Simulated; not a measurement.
# HfO$_{2}$, first-principles data

HfO$_{2}$:
```
CELL_PARAMETERS angstrom
      5.04641     0.00000     0.00000
      0.00000     9.98273     0.00000
      0.00000     0.00000     5.21867
ATOMIC_POSITIONS crystal
  Hf 0.75422 0.11530 0.46431
  Hf 0.24578 0.88470 0.53569
  Hf 0.74578 0.88470 0.96431
  Hf 0.25422 0.11530 0.03569
  Hf 0.25422 0.38470 0.53569
  Hf 0.74578 0.61530 0.46431
  Hf 0.24578 0.61530 0.03569
  Hf 0.75422 0.38470 0.96431
  O  0.99747 0.47678 0.26159
  O  0.00253 0.52322 0.73841
  O  0.50253 0.52322 0.76159
  O  0.49747 0.47678 0.23841
  O  0.49747 0.02322 0.73841
  O  0.50253 0.97678 0.26159
  O  0.00253 0.97678 0.23841
  O  0.99747 0.02322 0.76159
  O  0.62779 0.29035 0.62493
  O  0.37221 0.70965 0.37507
  O  0.87221 0.70965 0.12493
  O  0.12779 0.29035 0.87507
  O  0.12779 0.20965 0.37507
  O  0.87221 0.79035 0.62493
  O  0.37221 0.79035 0.87507
  O  0.62779 0.20965 0.12493
```

Space group Pbca (No. 61); conventional cell a = 5.046 Å, b = 9.983 Å, c = 5.219 Å, α = 90.00°, β = 90.00°, γ = 90.00°.

Method: plane-wave PAW PBEsol. The cell and atoms are relaxed at this level. Other levels are named where they apply.

**Cell and energy**

| Quantity | Result |
|---|---|
| Volume per atom | 10.95 Å³ |
| Density | 10.64 g/cm³ |
| Formation energy from the elements (no fitted shifts) | -3.50 eV/atom |

**Electronic structure**

| Quantity | Result |
|---|---|
| Band gap | 4.23 eV (indirect) |
| Valence-band maximum | at Γ |
| Conduction-band minimum | off the standard path, at k = (0.354, 0.000, 0.198) in fractions of the reciprocal vectors |
| Smallest direct gap on the standard path | 4.38 eV |
| Electron effective mass | 0.94, 0.94, 2.2 mₑ (principal values) |
| Hole effective mass | 1.4 along x, 1.8 along z (mₑ) |
| HSE06 gap on the PBEsol cell | 6.00 eV |

**Mechanics**

| Property | Result |
|---|---|
| Bulk modulus (Birch–Murnaghan fit) | 226 GPa |
| Pressure derivative B′ | 3.1 |
| Elastic constants (relaxed ions, GPa) | C11 = 387, C22 = 373, C33 = 450, C12 = 134, C13 = 140, C23 = 172, C44 = 135, C55 = 104, C66 = 99.6 |
| Mechanical stability | stable (all eigenvalues of C positive) |
| Hill bulk and shear moduli | 233 and 117 GPa |
| Young's modulus | 301 GPa |
| Poisson's ratio | 0.28 |
| Debye temperature from the elastic constants | 496 K |

**Dielectric response**

| Item | Value |
|---|---|
| Electronic dielectric constant ε∞ (DFPT) | 5.03 (xx), 5.29 (yy), 5.17 (zz) |
| Static dielectric constant ε0 (ions relaxed, cell fixed) | 19.3 (xx), 24.6 (yy), 20.3 (zz) |
| Born charges (a third of the trace) | Hf +5.24, O -2.65 to -2.59 e |

**Phonons**

| Property | Value |
|---|---|
| Highest zone-centre frequency (without LO–TO term) | 768 cm⁻¹ |
| Zone-centre stability | no imaginary mode at Γ |

The first step of the workflow began from a Materials Project structure, measured or hypothetical; the Crystallography Open Database files this formula in space group No. 61, but the cells were not matched. It is not the phase usual at ambient conditions (space group No. 14, 29). The PBEsol relaxation kept the symmetry of its start. The run is not spin-polarised. The references are the lowest solids computed at this level, not always the standard phases (solids in place of the gases). Scalar-relativistic: spin–orbit coupling is off unless named, which matters more the heavier the elements.

Potentials: the earlier of the program's two PAW sets. The files were generated under PBE; for other functionals the program regenerates the frozen cores, and for LDA and PBEsol the local potential too.
